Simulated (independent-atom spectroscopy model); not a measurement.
**Photoelectron survey of Mg₃P₂O₈**

Material: Mg₃P₂O₈, density 2.771 g/cm³ (from a DFT-relaxed cell). Simulated without chemical shifts from Dirac-Slater cross sections, dipole angular factors and TPP-2M paths; analyser transmission is flat. The TPP-2M gap parameter is set to 0, which shortens the paths if the solid is an insulator. The tabulated P 2p energy lies about 5 eV above that of elemental phosphorus, near the values of phosphates. Listed are full shells bound by more than 14 eV, with kinetic energy above 150 eV and area above 1 % of the strongest (a doublet is listed only if both partners pass the cuts on binding and kinetic energy, and then whole if its stronger partner passes 1 %); Auger lines and the 2s levels of N, O and F are left out, and shallow levels are bands in real solids.

Conditions: photon energy 1486.7 eV, 60° between source and analyser.

| binding energy (eV) | assignment | relative intensity |
| --- | --- | --- |
| 16.2 | P 3s | 1.3 |
| 49.3 | Mg 2p | 5.5 |
| 88.6 | Mg 2s | 10.0 |
| 135.3 | P 2p3/2 | 8.4 |
| 136.2 | P 2p1/2 | 4.3 |
| 189.3 | P 2s | 12.9 |
| 532.0 | O 1s | 100.0 |
| 1303.0 | Mg 1s | 49.1 |
